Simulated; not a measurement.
input.yaml:

```yaml
crystal:
  lattice:
    - [4.3769494352, 1.0e-10, 0.0]
    - [-2.1884747177, 3.7905494019, 0.0]
    - [0.0, 0.0, 7.0791418715]
  atoms:
    - { symbol: Pa, position: [0.0, 0.0, 0.0], spin: 0.15 }
    - { symbol: Pa, position: [0.0, 0.0, 0.5], spin: 0.15 }
    - { symbol: Sb, position: [0.3333333333, 0.6666666667, 0.25] }
    - { symbol: Sb, position: [0.6666666667, 0.3333333333, 0.75] }
basis:
  ecutwfc: 420
  ecutrho_ratio: 4
kpoints:
  mp_grid: { grid: [4, 4, 4] }
hamiltonian:
  xc: pbesol
scf:
  occupations: { method: gaussian, width: 0.05 }
output:
  forces: true
  stress: true
  eigenvalues: true
  populations: true
magnetization:
  spin_polarized: true
relax:
  f_tol: 0.04
  max_steps: 40
  cell: { stress_tol: 0.4, fix: [volume] }
```

This is a trial structure: such lanthanide and actinide compounds mostly take the rock-salt structure.

Problem. What will the run give?

Solution. Energy lowered by 5.3 meV/atom, pressure -1.1 GPa, gap on the mesh zero (metallic), site spin moments Pa 0.05 μB (PBEsol, scalar-relativistic).

What the program printed, in part:

```
band count auto-derived: 46 (N_el = 56.0; filled up to band 28; 34 by the electrons, moments and atoms)
Pseudopotentials: kind: paw
Pseudopotential: Pa, paw, valence charge 13, recommended cutoff 420 eV (normal), Pa.paw
Pseudopotential: Sb, paw, valence charge 15, recommended cutoff 420 eV (normal), Sb.paw
Crystal: 4 atoms, lattice volume = 117.450 Å³
Basis set: ecut = 420 eV, 2297 PW (Γ), exchange–correlation on 60×60×96 points (8 copies of the dense FFT grid, shifted against one another)
Bands: 46, of which v1, the nominal top of the filled ones, is band 28 counted from 1 (27 counted from 0)
Symmetry: 24 space group operations
Space group: P63/mmc (ITA 194), of the structure as read, at distance tolerance 4.9e-5 Å
Magnetic group: BNS 194.263 (UNI 1493), of the structure as read, at distance tolerance 4.9e-5 Å
k-points: 12 of 64
Initial density: superposition of atomic densities (chi_scale 0.1, normalization cell)
Starting moments: Σ|m| = 0.3 μB on 2 of 4 sites
Initial wavefunctions: pseudopotential atomic-orbital guess
Functional: x = pbesol(κ = 0.804, μ = 0.12346), c = pbesol(β = 0.046)
```

```
SCF iter   1: F=—  HF=-39751.612431 eV  |F-HF|=—  |Δ(HF+E_count)|=         —  Δρ=4.53e-2 (↑4.53e-2 ↓2.79e-2)  dr2=1.78e0  dr2_m=1.23e0  M=0.454 μB ∫|m|=0.536 μB  β_m=0.30  ethr=3.10e-3  ⟨swp⟩=6.0  Hψ=4657  notcnv=0
Mixer restart at iter 1: flushing history
SCF iter   2: F=—  HF=-39751.248515 eV  |F-HF|=—  |Δ(HF+E_count)|=   3.64e-1  Δρ=3.18e-2 (↑3.18e-2 ↓2.06e-2)  dr2=8.67e-1  dr2_m=6.30e-1  M=0.412 μB ∫|m|=0.484 μB  β_m=0.65  ethr=3.10e-3  ⟨swp⟩=2.0  Hψ=1507  notcnv=0  defer=204
SCF iter   3: F=—  HF=-39750.897050 eV  |F-HF|=—  |Δ(HF+E_count)|=   3.51e-1  Δρ=2.45e-3 (↑1.67e-3 ↓2.45e-3)  dr2=1.93e-2  dr2_m=5.29e-4  M=0.324 μB ∫|m|=0.355 μB  β_m=0.82  ethr=1.55e-3  ⟨swp⟩=2.9  Hψ=2008  notcnv=0  defer=210
SCF iter   4: F=—  HF=-39750.921096 eV  |F-HF|=—  |Δ(HF+E_count)|=   2.40e-2  Δρ=8.73e-4 (↑4.10e-4 ↓8.73e-4)  dr2=2.05e-3  dr2_m=1.29e-4  M=0.307 μB ∫|m|=0.330 μB  β_m=0.91  ethr=3.44e-5  ⟨swp⟩=2.5  Hψ=2228  notcnv=0  defer=165
SCF iter   5: F=—  HF=-39750.926919 eV  |F-HF|=—  |Δ(HF+E_count)|=   5.82e-3  Δρ=2.95e-4 (↑2.57e-4 ↓2.95e-4)  dr2=4.39e-4  dr2_m=1.43e-6  M=0.299 μB ∫|m|=0.319 μB  β_m=0.96  ethr=3.65e-6  ⟨swp⟩=2.0  Hψ=2051  notcnv=0  defer=165
SCF iter   6: F=—  HF=-39750.927854 eV  |F-HF|=—  |Δ(HF+E_count)|=   9.35e-4  Δρ=5.94e-5 (↑5.94e-5 ↓5.08e-5)  dr2=1.17e-5  dr2_m=2.42e-7  M=0.296 μB ∫|m|=0.316 μB  β_m=0.97  ethr=7.84e-7  ⟨swp⟩=2.2  Hψ=2045  notcnv=0  defer=165
SCF iter   7: F=—  HF=-39750.927858 eV  |F-HF|=—  |Δ(HF+E_count)|=   4.41e-6  Δρ=1.57e-5 (↑1.56e-5 ↓1.57e-5)  dr2=1.37e-6  dr2_m=1.14e-8  M=0.296 μB ∫|m|=0.316 μB  β_m=0.89  ethr=2.09e-8  ⟨swp⟩=2.1  Hψ=1755  notcnv=0  defer=165
SCF iter   8: F=—  HF=-39750.927858 eV  |F-HF|=—  |Δ(HF+E_count)|=   7.66e-7  Δρ=5.36e-6 (↑4.59e-6 ↓5.36e-6)  dr2=1.40e-7  dr2_m=1.46e-9  M=0.296 μB ∫|m|=0.316 μB  β_m=0.94  ethr=2.45e-9  ⟨swp⟩=2.0  Hψ=1737  notcnv=0  defer=165
SCF iter   9: F=—  HF=-39750.927858 eV  |F-HF|=—  |Δ(HF+E_count)|=   3.58e-7  Δρ=7.97e-7 (↑7.97e-7 ↓7.20e-7)  dr2=4.35e-9  dr2_m=3.03e-11  M=0.296 μB ∫|m|=0.316 μB  β_m=0.97  ethr=2.50e-10  ⟨swp⟩=2.1  Hψ=1793  notcnv=0  defer=165
...
SCF 1 converged in 10 iterations: F = -39750.927858 eV  dr2 = 2.49e-9
SCF 2 converged in 8 iterations: F = -39750.940486 eV  dr2 = 1.73e-9
SCF 3 converged in 9 iterations: F = -39750.949193 eV  dr2 = 2.03e-7
...
SCF iter   3: F=—  HF=-39750.949164 eV  |F-HF|=—  |Δ(HF+E_count)|=   1.01e-7  Δρ=1.14e-6 (↑7.58e-7 ↓1.14e-6)  dr2=2.59e-9  dr2_m=1.99e-10  M=0.130 μB ∫|m|=0.138 μB  β_m=0.74  ethr=6.37e-11  ⟨swp⟩=2.9  Hψ=1818  notcnv=0
SCF iter   4: F=—  HF=-39750.949164 eV  |F-HF|=—  |Δ(HF+E_count)|=   2.68e-9  Δρ=7.13e-7 (↑3.06e-7 ↓7.13e-7)  dr2=6.71e-10  dr2_m=1.94e-10  M=0.130 μB ∫|m|=0.138 μB  β_m=0.87  ethr=4.62e-12  ⟨swp⟩=2.0  Hψ=1552  notcnv=0
SCF iter   5: F=-39750.949164 eV  HF=-39750.949164 eV  |F-HF|=3.64e-11  |Δ(HF+E_count)|=  5.82e-10  Δρ=2.28e-7 (↑1.15e-7 ↓2.28e-7)  dr2=6.82e-11  dr2_m=2.12e-11  M=0.130 μB ∫|m|=0.138 μB  ethr=1.20e-12  ⟨swp⟩=2.0  Hψ=3204  notcnv=0
SCF 4 converged in 5 iterations: F = -39750.949164 eV  dr2 = 6.82e-11
```

```
SCF converged after 5 iterations
Magnetization: 0.1305 μB (28.0652 up, 27.9348 down)
Absolute magnetization: 0.1380 μB (∫|ρ↑−ρ↓|, with the PAW one-centre terms)
Per-site moments (μB) at R_I (Å): [(0.05345, 1.27354), (0.05345, 1.27354), (-0.00145, 1.27354), (-0.00145, 1.27354)]
Free energy (F): -39750.949164 eV
E sigma→0 (E₀):  -39750.944502 eV
Entropy (-TS):   -0.009325 eV (-2.331 meV/atom)
Fermi energy:    13.536754 eV
--- Per-component energies (eV) ---
  E_band       = -276.866553
  E_kinetic    = 910.969049
  E_local      = -4008.478036  (includes V_loc(G=0)·N_el)
  E_nonlocal   = 1117.618873
  E_hartree    = 1727.263874
  E_xc         = -741.473248
  E_vxc        = -548.881408  (∫ρ·V_xc dr)
  E_paw        = -33566.318612  (= ΣΔE_a)
  E_vpaw       = -1202.622984  (= ΣTr[D̂ρ^β])
  E_aug_tail   = 0.000004  (compensation charges beyond the density's cutoff)
  E_ewald      = -5191.500982
  E_core_change = 0.979239  (= ΣΔE_core)
  E_smearing   = -0.009325  (= −TS)
--- Forces (eV/Å), atoms counted from 1 ---
  atom   1  Pa     0.00000000     0.00000000     0.00000000
  atom   2  Pa     0.00000000     0.00000000     0.00000000
  atom   3  Sb     0.00000000     0.00000000     0.00000000
  atom   4  Sb     0.00000000     0.00000000     0.00000000
--- Stress (GPa, compression-positive) ---
       -1.169347       0.000000       0.000000
        0.000000      -1.169347       0.000000
        0.000000       0.000000      -1.110001
  P = ⅓ Tr σ = -1.1496 GPa (-11.496 kbar)
--- Relaxed structure (3 steps of the walk, 3 accepted, 1 SCFs on fresh bases) ---
  F+E_penalty+E_count = -39750.94916450 eV   max|allowed force component| = 4.626e-17 eV/Å   (the final SCF, on the basis selected at the relaxed cell)
  cell:  # Å, volume = 117.4503 Å³
    - [4.27991, 0.00000, 0.0]
    - [-2.13995, 3.70651, 0.0]
    - [0.0, 0.0, 7.40380]
  atoms:
    - { symbol: Pa, position: [0.00000, 0.00000, 0.00000] }
    - { symbol: Pa, position: [0.00000, 0.00000, 0.50000] }
    - { symbol: Sb, position: [0.33333, 0.66667, 0.25000] }
    - { symbol: Sb, position: [0.66667, 0.33333, 0.75000] }
--- Löwdin populations: 4 sites ---
  site symbol       q [e]    m [muB]
     0     Pa     13.3468     0.0694
     1     Pa     13.3468     0.0694
     2     Sb     14.6058    -0.0043
     3     Sb     14.6058    -0.0043
```

Spin–orbit coupling, which matters for such heavy elements, is left out. Site moments are of spin, integrated over atomic spheres. The k-mesh is coarse, so small energy differences aren't converged.

Run time: a run of the PBEsol fixed-volume relaxation behind this (4 atoms in its input) needed 6.9 s of wall time on 4 threads of Arm Neoverse V1, with a peak memory of 0.57 GiB. The command was `dft run input.yaml --threads 4 --pin off --max-ram 8192MiB --backend cpu --events-out ev --progress --plain --runs-dir out`. The host was shared with other jobs. The program was a development build.
